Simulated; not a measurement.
### Question
ZnS (rock salt, space group No. 225) is relaxed with PBE (plane waves, PAW). What lattice parameters of the conventional cell result?

### Answer
a = 5.104 Å.

### Question
Is it a metal or does it have a gap at this level?

### Answer
No gap at this level.

Space group Fm-3m (rock salt). This is a known high-pressure phase of the composition, computed here at zero pressure and temperature. Symmetry was held in the PBE relaxation; whether a distortion lowers the energy is not shown.

Potentials: the later of the program's two PAW sets.
